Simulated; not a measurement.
In:
```
In
1.0
    3.10436     0.00000     0.00000
   -1.55218     2.68845     0.00000
    0.00000     0.00000    26.00000
In
1
Direct
  0.00000   0.00000   0.50000
```
Free-standing layer in the xy plane with vacuum along z and no interaction between images.

Relaxed with r²SCAN+D4. Special points in fractions of this cell's reciprocal vectors: Γ (0.000, 0.000, 0.000); M (0.500, 0.000, 0.000); K (0.333, 0.333, 0.000).

Question: List the band energies below the Fermi level, down to 8.9 eV below it, at these points for plane-wave PAW r²SCAN+D4.

Answer: In eV from the Fermi level; levels above it are not listed.

```csv
k,below
Γ,-8.50 -1.52
M,-2.50 -2.41
K,-1.10
```

Space group P6/mmm (flat triangular-type). The layer was typed in or built on a layer type; whether it exists free-standing was not checked. It is flat by the symmetry kept. The r²SCAN+D4 relaxation kept the symmetry of its start; whether a distortion lowers the energy is not shown. The pairwise dispersion correction was not fitted to metals. Scalar-relativistic: spin–orbit coupling is off unless named, which matters more the heavier the elements.

Potentials: the later of the program's two PAW sets.
